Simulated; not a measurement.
SrF2 (fluorite, Fm-3m) at seven volumes, PBE in a plane-wave PAW code, scaled uniformly. One row is withheld.

```tsv
V (Å³/atom)	P (GPa)	gap on the k-mesh (eV)
15.239	?	?
15.741	4.60	7.13
16.244	2.10	6.95
16.746	-0.01	6.78
17.248	-1.79	6.63
17.751	-3.29	6.48
18.253	-4.57	6.33
```

Fit the shown pressures and predict the withheld one.

P = (3/2)B₀(x^(7/2) − x^(5/2))[1 + (3/4)(B′ − 4)(x − 1)] with x = (V₀/V)^(2/3). Least squares on the six rows gives V₀ = 16.744 Å³/atom, B₀ = 64.6 GPa, B′ = 4.62. At V = 15.239, x = 1.0648 and P = 7.57 GPa. The run itself gave 7.57 GPa.

Do the same for the gap.

A parabola in y = ln(V/V₀) gives E_g = 6.79 + (-5.4)y + (2)y² eV; at y = -0.0942 that is 7.31 eV. The run gave 7.31 eV.

The cell was relaxed with PBE under the symmetry of its start. Scalar-relativistic: spin–orbit coupling is off unless named, which matters more the heavier the elements.

Potentials: the later of the program's two PAW sets.
